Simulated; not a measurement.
PtS:
```cif
data_Pt2S2
_chemical_formula_sum 'Pt2 S2'
_space_group_name_H-M_alt 'P63/mmc'
_space_group_IT_number 194
_space_group_name_Hall '-P 6c 2c'
_cell_length_a 3.69727
_cell_length_b 3.69727
_cell_length_c 5.46814
_cell_angle_alpha 90.000
_cell_angle_beta 90.000
_cell_angle_gamma 120.000
loop_
_atom_site_label
_atom_site_type_symbol
_atom_site_symmetry_multiplicity
_atom_site_Wyckoff_symbol
_atom_site_fract_x
_atom_site_fract_y
_atom_site_fract_z
_atom_site_occupancy
Pt1 Pt 2 a 0.00000 0.00000 0.00000 1
S1 S 2 c 0.33333 0.66667 0.25000 1
```

Relaxed at zero pressure with plane-wave PAW PBEsol.

Task: The volume is lowered by 9 % and shape and atoms relax at that volume. What pressure results, and how do the axes share the change?

Result: 19.1 GPa; a -4.2 %, b -4.2 %, c -0.9 %; the energy rises by 79 meV/atom.

Task: Give the new structure.

Result: 
Space group P6₃/mmc (No. 194); a = 3.5425 Å, b = 3.5425 Å, c = 5.4204 Å, α = 90.00°, β = 90.00°, γ = 120.00°

```json
[
 {"atom": "Pt", "site": "2a", "symmetry": "-3m.", "x": "0.0000", "y": "0.0000", "z": "0.0000"},
 {"atom": "S", "site": "2c", "symmetry": "-6m2", "x": "0.3333", "y": "0.6667", "z": "0.2500"}
]
```

The phase is kept; no other phase was compared at this pressure.

Space group P6_3/mmc (NiAs type). The start of the workflow was typed in or built on a structure type; neither database checked (COD, Materials Project) lists it. COD files the formula under space group No. 131. Its standing as an ambient phase is unchecked. Symmetry was held in the PBEsol relaxation; its stability against distortions is not shown here. The run is not spin-polarised. Spin–orbit coupling is left out wherever it is not named.

Potentials: the earlier of the program's two PAW sets. The files were generated under PBE; for other functionals the program regenerates the frozen cores, and for LDA and PBEsol the local potential too.
